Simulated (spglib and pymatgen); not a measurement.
Space group Fm-3m (No. 225); a = b = c = 8.562 Å, α = β = γ = 90.00°

| atom | site | symmetry | x | y | z |
|---|---|---|---|---|---|
| Rb | 8c | -43m | 0.2500 | 0.2500 | 0.2500 |
| Te | 4a | m-3m | 0.0000 | 0.0000 | 0.0000 |

Compute the powder pattern for Cu Kα radiation (λ = 1.54184 Å).

Simulated powder pattern, Cu Kα, λ = 1.54184 Å (kinematic, ideal powder, no thermal factors, no anomalous dispersion; the 30 strongest lines at most, above 1 %, up to 2θ = 90°):

| 2θ (°) | I/Imax (%) | hkl |
|---|---|---|
| 17.94 | 39 | (111) |
| 20.75 | 3.5 | (200) |
| 29.51 | 100 | (220) |
| 34.75 | 22 | (311) |
| 36.35 | 1.1 | (222) |
| 42.22 | 19 | (400) |
| 46.22 | 9.8 | (331) |
| 47.49 | 1.5 | (420) |
| 52.35 | 39 | (422) |
| 55.79 | 7.5 | (511)+(333) |
| 61.24 | 12 | (440) |
| 64.37 | 7.2 | (531) |
| 69.42 | 17 | (620) |
| 72.37 | 2.6 | (533) |
| 77.19 | 4.1 | (444) |
| 80.03 | 3.9 | (711)+(551) |
| 84.72 | 20 | (642) |
| 87.51 | 4.8 | (731)+(553) |

The structure is the DFT-relaxed one (GGA, GGA+U or r2SCAN) of Materials Project entry mp-441. By spglib and pymatgen, symprec 0.01 Å.
